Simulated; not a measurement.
Calculated electrostatic potentials at the Li nuclei for Li2ZnBr4

Cell: a Materials Project structure (computed, not necessarily an observed phase), atoms as given.

Space group Pnma (No. 62); a = 13.5573, b = 7.8523, c = 6.4426 Å.

```csv
site,Wyckoff,site symmetry,x,y,z
Li1,4a,-1,0.0000,0.0000,0.0000
Li5,4c,.m.,0.7349,0.7500,0.9961
Zn,4c,.m.,0.9125,0.7500,0.5898
Br13,4c,.m.,0.9107,0.7500,0.2199
Br17,4c,.m.,0.5752,0.7500,0.7501
Br21,8d,1,0.8332,0.9933,0.7503
```

One atom of each set is listed.

Computed with an electronic-structure code: DFT, r2SCAN, plane waves and PAW, scalar-relativistic, 500 eV cutoff, Γ-centred 2×4×5 k-points, Fermi–Dirac smearing 0.02 eV.

The potential at a nucleus is that of all electrons and the other nuclei. A higher potential binds the core electrons more strongly, so differences between sites of one element are the initial-state part of core-level shifts.

Task: Rank the Li sites by the potential at the nucleus, lowest first, and give each against the lowest.
A. Li5: 6 Br at 2.68–2.82 Å
B. Li1: 6 Br at 2.71–2.78 Å

Result: B (0.00 V), A (0.16 V).

A run of the calculation behind this (28 atoms in its input) took 6.5 min (wall time) on one thread of Arm Neoverse V1. Command: `dft run input.yaml --threads 1 --pin off --max-ram 2560MiB --backend cpu --events-out ev --progress --plain --runs-dir out`. The host was shared with other jobs. The program was a development build.
